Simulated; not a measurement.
WO3:
```
CELL_PARAMETERS angstrom
      3.78333     0.00000     0.00000
      0.00000     3.78333     0.00000
      0.00000     0.00000     3.78333
ATOMIC_POSITIONS crystal
  W  0.00000 0.00000 0.00000
  O  0.00000 0.00000 0.50000
  O  0.50000 0.00000 0.00000
  O  0.00000 0.50000 0.00000
```

Relaxed with HSE06. Special points in fractions of this cell's reciprocal vectors: Γ (0.000, 0.000, 0.000); X (0.000, 0.500, 0.000); M (0.500, 0.500, 0.000); R (0.500, 0.500, 0.500).

Q: List the band energies nearest the valence-band maximum at these points for DFT-HSE06 with PAW potentials.

A: In eV from the valence-band maximum; about four levels below and three above (degenerate sets whole), none deeper than 8.9 eV; points with the same levels are listed once.

```csv
k,below,above
Γ,-1.27 -1.27 -1.27 -1.10 -1.10 -1.10,1.75 1.75 1.75
X,-2.68 -1.61 -1.14 -1.14,1.81 5.64 5.64
M,-2.41 -2.09 -2.09 -0.01,5.66 5.66 7.26
R,-5.95 -5.95 -5.95 0.00 0.00 0.00,7.29 7.29 7.29
```

Space group Pm-3m (ReO3 type). The first step of the workflow began from a Materials Project structure, measured or hypothetical; the Crystallography Open Database copy checked does not list it. COD files the formula under space group No. 2, 14, 62, 129, 130, 191. Its standing as an ambient phase is unchecked. The cell was relaxed with HSE06 under the symmetry of its start; its stability against distortions is not shown here. No spin polarisation was allowed. The hybrid was solved on a coarse mesh, the path and, where they were found, the r²SCAN edge points; its band edges are the extreme levels among these. Spin–orbit coupling is left out wherever it is not named.

Potentials: the earlier of the program's two PAW sets. The files were generated under PBE; for other functionals the program regenerates the frozen cores, and for LDA and PBEsol the local potential too.
